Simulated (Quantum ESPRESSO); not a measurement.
## K₂NaCl₃ (changed cell): field gradients at the nuclei

```
CELL_PARAMETERS angstrom
      4.27397     0.00000     0.00000
     -2.13699     3.70137     0.00000
      0.00000     0.00000    10.57067
ATOMIC_POSITIONS crystal
  K  0.33333 0.66667 0.67902
  K  0.66667 0.33333 0.32098
  Na 0.00000 0.00000 0.00000
  Cl 0.33333 0.66667 0.13921
  Cl 0.66667 0.33333 0.86079
  Cl 0.00000 0.00000 0.50000
```
The cell was made here from a computed Materials Project entry: Cl4 and its equivalents moved by 0.04 Å along (0.00, 0.00, -1.00), space group kept. The parent is K2NaCl3 in P-3m1; whether this form has been observed was not checked. Stability against distortions was not tested.

Convention: |Vzz| is the largest principal value, η_Q = (Vxx − Vyy)/Vzz, |C_Q| = |eQVzz/h|. Cores are frozen. Against all-electron runs on small test molecules, this scheme's |Vzz| missed by +10 % on K, −3 to −9 % on Cl. Na had no test against all-electron runs.

Quadrupole moments taken as inputs (sizes, barn, from the tables of PySCF and pymatgen): ³⁹K 0.0585, ²³Na 0.104, ³⁵Cl 0.0817.

Problem. What do the calculations give at each independent site (field gradients by the PAW reconstruction of the field gradient on a scalar-relativistic PBE ground state (a modified build of Quantum ESPRESSO, JTH datasets), 30 Ha, k-mesh 6×6×2 through Γ)?

Solution. 
| site | site symmetry | Vzz (10²¹ V/m²) | η_Q | ∣C_Q∣ (MHz) |
|---|---|---|---|---|
| K (atoms 1, 2) | 3m | -0.73 | 0.00 | 1.03 (³⁹K) |
| Na (atom 3) | -3m | 0.43 | 0.00 | 1.08 (²³Na) |
| Cl1 (atoms 4, 5) | 3m | -0.67 | 0.00 | 1.31 (³⁵Cl) |
| Cl2 (atom 6) | -3m | 0.84 | 0.00 | 1.65 (³⁵Cl) |
